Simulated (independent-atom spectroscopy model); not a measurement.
Calculated by the mixture rule from the Elam, Ravel and Sieber tables (narrow beam). Densities come from database cells, mostly DFT-relaxed, and some compounds are hypothetical. Photon energy 200 keV.

Question: Which material comes closest to a target of 0.77 for narrow-beam half-value layer (mm)?
A. Y₃SiCuS₇ (3.975 g/cm³)
B. RbZn₂P₂HO₈ (3.27 g/cm³)
C. SmAu (12.156 g/cm³)
D. Y₃Ga₈Ni₃ (6.754 g/cm³)
E. Li₂Mn₃SbO₈ (4.61 g/cm³)
F. Ba₃Cr₂MoO₉ (6.057 g/cm³)

Answer: C. The values are SmAu 0.763; Ba₃Cr₂MoO₉ 3.90; Y₃Ga₈Ni₃ 5.85; Li₂Mn₃SbO₈ 7.91; Y₃SiCuS₇ 10.2; RbZn₂P₂HO₈ 14.0.
